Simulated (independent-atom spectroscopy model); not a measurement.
Line intensities are computed for a thin foil, without absorption or detector efficiency. Only a fixed set of main lines is modelled (Kα, Kβ; from Sc Lℓ, Lη, Lα, Lβ1-4,6,15, Lγ1-3; from Gd Mα and Mβ, which are rough), and Siegbahn partners within 80 eV are merged at their weighted mean. Lines under 0.5 % are left out. Conditions: 200 keV beam, spectrum up to 20 keV.

**Question.** Which composition gives this spectrum?

```csv
energy (keV),relative intensity
0.678,7.2
0.693,1.9
0.776,82.4
0.791,23.6
0.866,4.6
1.037,4.9
1.068,1.9
1.188,100.0
1.219,42.3
1.291,5.5
4.993,1.9
5.589,0.54
5.633,47.4
6.196,3.1
6.206,21.0
6.317,4.6
6.587,7.9
6.925,99.2
7.183,3.6
7.482,1.9
7.649,13.4
9.876,84.0
10.980,12.0
```

In this model the signal per atom, relative to the largest, is 0.992 for the peak at 6.925, 1.00 for the peak at 1.188, 0.947 for the peak at 5.633.

A. SmCo₂Ge₂
B. Sm₂Co₁₆Ge
C. SmCoGe₂
D. Sm₃Co₂Ge₄

**Answer.** A. Assignments: 0.678 Co Lℓ, 0.693 Co Lη, 0.776 Co Lα1,2, 0.791 Co Lβ1, 0.866 Co Lβ3,4, 1.037 Ge Lℓ, 1.068 Ge Lη, 1.188 Ge Lα1,2, 1.219 Ge Lβ1, 1.291 Ge Lβ3,4, 4.993 Sm Lℓ, 5.589 Sm Lη, 5.633 Sm Lα1,2, 6.196 Sm Lβ4, 6.206 Sm Lβ1, 6.317 Sm Lβ3, 6.587 Sm Lβ2,15, 6.925 Co Kα1,2, 7.183 Sm Lγ1, 7.482 Sm Lγ2,3, 7.649 Co Kβ1,3, 9.876 Ge Kα1,2, 10.980 Ge Kβ1,3. Intensity over signal per atom gives Co 99.2/0.992 ≈ 100, Ge 100.0/1.00 ≈ 100, Sm 47.4/0.947 ≈ 50, in the ratio 2 : 2 : 1.
